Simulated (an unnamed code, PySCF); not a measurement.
I2Zn (SMILES [I][Zn][I]): values from several kinds of calculation

**Molecular properties.** Dipole moment: 0.00 D (M06-2X/def2-TZVPD, PySCF) [1]. Dipole moment: 0.00 D (PBE/def2-TZVPD, PySCF) [1]. Dipole moment: 0.00 D (r2SCAN/def2-TZVPD, PySCF) [2]. Highest occupied level: -8.98 eV (M06-2X/def2-TZVPD, PySCF) [1]. Highest occupied level: -6.73 eV (PBE/def2-TZVPD, PySCF) [1]. Highest occupied level: -7.02 eV (r2SCAN/def2-TZVPD, PySCF) [2]. Mean static polarisability: 95.7 bohr³ (M06-2X/def2-TZVPD, PySCF) [1]. Mean static polarisability: 105 bohr³ (PBE/def2-TZVPD, PySCF) [1]. Mean static polarisability: 101 bohr³ (r2SCAN/def2-TZVPD, PySCF) [2]. Orbital gap: 7.69 eV (M06-2X/def2-TZVPD, PySCF) [1]. Orbital gap: 3.89 eV (PBE/def2-TZVPD, PySCF) [1]. Orbital gap: 4.39 eV (r2SCAN/def2-TZVPD, PySCF) [2]. Atomisation energy De: 114.2 kcal/mol (RI-MP2/CBS(def2-TZVPPD,def2-QZVPPD)+[CCSD(T)-MP2]/def2-TZVPPD, the unnamed code) [3].

[1] gas phase, geometry PBE-D3(BJ)/def2-SVP. [2] gas phase, geometry B3LYP-D3(BJ)/def2-SVP. [3] geometry B3LYP-D3(BJ)/def2-TZVP (unnamed code). Frozen core, no spin-orbit coupling.

Read each number with its level of theory.
